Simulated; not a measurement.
The cell whose phonons are given is a generated cell of AlCu: the first start was made by placing the elements on the sites of a structure type, and the end was not matched to a known phase here, so it may be hypothetical.

Phonons of a relaxed structure of AlCu by density-functional perturbation theory (low response-accuracy setting, no LO–TO term) at Γ and zone-boundary points with q components 0 or ½ of the primitive reciprocal vectors. Calculation: PBEsol (plane waves to 420 eV, PAW, scalar-relativistic). Γ-centred k-mesh 16×16×10, Fermi–Dirac smearing 0.05 eV. The values are rounded to 5 cm⁻¹; in metals and narrow-gap cells they move by 10 % and more with mesh and smearing.

```xyz
4
Lattice="3.2021 0.0000 0.0000 0.0000 3.2021 0.0000 0.0000 0.0000 5.1790" Properties=species:S:1:pos:R:3 pbc="T T T"
Cu     0.0000     1.6010     0.6864
Cu     1.6010     0.0000     4.4926
Al     0.0000     1.6010     3.3579
Al     1.6010     0.0000     1.8210
```

Space group P4/nmm (No. 129), AFLOW prototype AB_tP4_129_c_c (B11, as in TiCu).

```
q                                 wavenumbers (cm⁻¹; i marks imaginary)
-----------  ----------------------------------------------------------
Γ                   0 (×3), 145 (×2), 175, 220 (×2), 290, 295 (×2), 365
X (½, 0, 0)            115 (×2), 145 (×4), 240 (×2), 245 (×2), 360 (×2)
M (½, ½, 0)  75i (×2), 110 (×2), 160 (×2), 210 (×2), 310 (×2), 325 (×2)
Z (0, 0, ½)   95 (×2), 110 (×2), 145, 180, 225 (×2), 275, 295 (×2), 350
```

Task: What do these wavenumbers say about the structure?

Result: It is dynamically unstable: imaginary modes at M (½, ½, 0) (75i cm⁻¹).

Task: The atoms are displaced along the most unstable mode at M (½, ½, 0) (one member of a degenerate set) (largest move 0.15 Å) and cell and atoms are relaxed. What results?

Result: The pattern moves Cu by 0.99, Al by 1.00 (largest amplitude of each element, relative to the largest of all) and lowers the symmetry to P2₁2₁2 (No. 18) in a cell of 8 atoms. On relaxation it does not go back: it reaches Pbcm (No. 57), 0.02 eV/atom below the parent; volume -1.1 %.

Space group Pbcm (No. 57); a = 5.152 Å, b = 4.595 Å, c = 4.436 Å, α = 90.00°, β = 90.00°, γ = 90.00°

| atom | site | symmetry | x | y | z |
|---|---|---|---|---|---|
| Cu | 4d | ..m | 0.1356 | 0.0679 | 0.2500 |
| Al | 4d | ..m | 0.6502 | 0.0595 | 0.2500 |

No spin polarisation in the result.
